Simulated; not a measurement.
# Property card for YSiNO₂

YSiNO2:
```
YSiNO2
1.0
    3.57481     0.00000     0.00000
    0.00000     3.57481     0.00000
    0.00000     0.00000     3.68476
Y Si N O
1 1 1 2
Cartesian
  0.00000   0.00000   1.84238
  1.78741   1.78741   0.00000
  1.78741   1.78741   1.84238
  1.78741   0.00000   0.00000
  0.00000   1.78741   0.00000
```

Space group P4/mmm (No. 123); conventional cell a = 3.575 Å, b = 3.575 Å, c = 3.685 Å, α = 90.00°, β = 90.00°, γ = 90.00°.

Method: the unnamed program at the PBEsol level (PAW). Structure relaxed to zero pressure with the same functional. Other levels are named where they apply.

**Cell and energy**

| Property | Result |
|---|---|
| Volume per atom | 9.42 Å³ |
| Density | 5.75 g/cm³ |
| Formation energy from the elements (no fitted shifts) | -2.40 eV/atom |

**Electronic structure**

| Property | Value |
|---|---|
| Band gap | 1.51 eV (indirect) |
| Valence-band maximum | at A |
| Conduction-band minimum | at Γ |
| Smallest direct gap on the standard path | 2.06 eV |
| Electron effective mass | 0.33, 0.33, 0.39 mₑ (principal values) |
| Electron effective mass with spin–orbit coupling | 0.33, 0.33, 0.39 mₑ (principal values) |
| Hole effective mass with spin–orbit coupling | 0.41, 0.60, 0.64 mₑ (principal values) |
| HSE06 gap on the PBEsol cell | 2.89 eV |
| Gap with spin–orbit coupling | 1.50 eV |

**Mechanics**

| Property | Result |
|---|---|
| Bulk modulus (Birch–Murnaghan fit) | 255 GPa |
| Pressure derivative B′ | 4.2 |
| Elastic constants (relaxed ions, GPa) | C11 = 432, C12 = 161, C13 = 176, C33 = 409, C44 = 237, C66 = 210 |
| Mechanical stability | stable (all eigenvalues of C positive) |
| Hill bulk and shear moduli | 255 and 180 GPa |
| Young's modulus | 437 GPa |
| Poisson's ratio | 0.22 |
| Debye temperature from the elastic constants | 872 K |

**Dielectric response**

| Property | Value |
|---|---|
| Electronic dielectric constant ε∞ (DFPT) | 6.04 (xx = yy), 5.29 (zz) |
| Static dielectric constant ε0 (ions relaxed, cell fixed) | 109 (xx = yy), 57.7 (zz) |
| Born charges (a third of the trace) | Y +4.39, Si +4.07, N -3.28, O -2.59 e |

**Phonons**

| Quantity | Value |
|---|---|
| Highest zone-centre frequency (without LO–TO term) | 813 cm⁻¹ |
| Zone-centre stability | no imaginary mode at Γ |
| Dynamical stability on the path | unstable, down to 256i cm⁻¹ |

The start of the workflow was typed in or built on a structure type; neither database checked (COD, Materials Project) lists it. COD files the formula under space group No. 15, 63. Whether it is the stable phase at ambient conditions was not checked. The PBEsol relaxation kept the symmetry of its start. No spin polarisation was allowed. The references are the lowest solids computed at this level, not always the standard phases (solids in place of the gases). Scalar-relativistic: spin–orbit coupling is off unless named, which matters more the heavier the elements.

Potentials: the earlier of the program's two PAW sets. The files were generated under PBE; for other functionals the program regenerates the frozen cores, and for LDA and PBEsol the local potential too.
